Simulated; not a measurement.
Data:

SrO:
```yaml
crystal:
  lattice:
    - [0.00000, 2.57673, 2.57673]
    - [2.57673, 0.00000, 2.57673]
    - [2.57673, 2.57673, 0.00000]
  atoms:
    - { symbol: Sr, position: [0.00000, 0.00000, 0.00000] }
    - { symbol: O, position: [0.50000, 0.50000, 0.50000] }
```

This is the HSE06-relaxed structure.

Problem. All from HSE06 in a plane-wave PAW code, unless another level is named. Give the Bader charges.

Solution. Sr +1.54, O -1.54 e.

Space group Fm-3m (rock salt). The cell was relaxed with HSE06 under the symmetry of its start.

Potentials: the later of the program's two PAW sets.
